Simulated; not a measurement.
Relaxed Sn (beta-Sn type, space group I4_1/amd):

```xyz
2
Lattice="-2.9166 2.9166 1.5790 2.9166 -2.9166 1.5790 2.9166 2.9166 -1.5790" Properties=species:S:1:pos:R:3 pbc="T T T"
Sn     0.0000     2.9166     0.7895
Sn     0.0000     0.0000     0.0000
```

Scan: atom 1 (Sn, nearest neighbour Sn at 3.022 Å; its periodic images, 3.158 Å or more away, move with it) is displaced along Cartesian x, direction (1.000, 0.000, 0.000) in Cartesian axes, by s. The other atoms stay.

The numbers are results of PBEsol (plane waves to 420 eV, PAW, scalar-relativistic), not measurements. k mesh 13×13×13 (Γ-centred), Fermi-Dirac smearing 0.05 eV. E stands for the smeared free energy. With partly filled bands, energies and forces of such displacements shift with the k mesh and the smearing. Sn was relaxed with its symmetry unable to fall. The PAW data are the program's earlier set. ΔE is measured from the undisplaced structure. The last digit holds for this mesh only.

```tsv
s (Å)	ΔE (meV/cell)
-0.300	191.8
-0.240	withheld
-0.180	64.9
-0.120	28.3
-0.060	7.0
0.000	0.0
0.060	7.0
0.120	28.3
0.180	64.9
0.240	withheld
0.300	191.8
```

### Question
Fit an even polynomial form (powers 2, 4) to the given rows and predict ΔE at s = -0.240.

### Answer
Least squares on the 9 given rows: ΔE = (1932)·s² + (2214)·s⁴, in meV/cell with s in Å; root-mean-square residual 0.02 meV/cell. At -0.240 the fit gives 118.6 meV/cell; the calculation gives 118.4 meV/cell, so the interpolation is off by 0.2 (+0.2 %). The quadratic term alone would give 111.3 meV/cell.

(For displaced atoms, the force is minus the slope of the energy, and its curvature is a force constant, which sets phonon frequencies.)
